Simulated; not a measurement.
Crystals of one structure type (zinc blende) and one family of elements, relaxed and computed with DFT-HSE06 with PAW potentials.

```
crystal  V (Å³/atom)  gap (eV)
-------  -----------  --------
ZnS            19.96      3.28
CdS            25.49      2.10
HgS            25.98         ?
CdSe           29.00      1.47
CdTe           35.35      1.50
```

Q: Fit a straight line to E_g against V and predict the withheld value.

A: Least squares on the 4 shown rows: E_g = -0.117 × V + (5.299), with a scatter of 0.34. For HgS this gives 2.26. The run itself gave 0.37, outside the scatter: the line misses something about this case.

All cells were relaxed under the symmetry of their starts (and spin orders); stability against distortions was not tested throughout. Scalar-relativistic: spin–orbit coupling is off unless named, which matters more the heavier the elements.

Potentials: the later of the program's two PAW sets.
